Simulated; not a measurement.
Ga2O3:
```yaml
crystal:
  lattice:
    - [2.50050, 1.44367, 4.48296]
    - [-2.50050, 1.44367, 4.48296]
    - [0.00000, -2.88733, 4.48296]
  atoms:
    - { symbol: Ga, position: [0.85572, 0.85572, 0.85572] }
    - { symbol: Ga, position: [0.14428, 0.14428, 0.14428] }
    - { symbol: Ga, position: [0.64428, 0.64428, 0.64428] }
    - { symbol: Ga, position: [0.35572, 0.35572, 0.35572] }
    - { symbol: O, position: [0.75000, 0.44722, 0.05278] }
    - { symbol: O, position: [0.25000, 0.55278, 0.94722] }
    - { symbol: O, position: [0.05278, 0.75000, 0.44722] }
    - { symbol: O, position: [0.94722, 0.25000, 0.55278] }
    - { symbol: O, position: [0.44722, 0.05278, 0.75000] }
    - { symbol: O, position: [0.55278, 0.94722, 0.25000] }
```

Tensor components refer to the Cartesian frame of this cell.

### Question
Give the high-frequency dielectric tensor and the Born effective charge tensors of the independent atoms from DFPT, PBEsol (plane waves, PAW).

### Answer

ε∞:
```
4.48  0.00  0.00
0.00  4.48  0.00
0.00  0.00  4.34
```
Z* of atom 1 (Ga), rows: field, columns: displacement, in e:
```
 3.31   0.05   0.00
-0.05   3.31   0.00
 0.00   0.00   3.25
```
Z* of atom 5 (O), rows: field, columns: displacement, in e:
```
-2.15   0.10  -0.33
 0.10  -2.26  -0.19
-0.47  -0.27  -2.17
```

Space group R-3c (corundum). Symmetry was held in the PBEsol relaxation. Spin–orbit coupling is left out wherever it is not named.

Potentials: the earlier of the program's two PAW sets. The files were generated under PBE; for other functionals the program regenerates the frozen cores, and for LDA and PBEsol the local potential too.
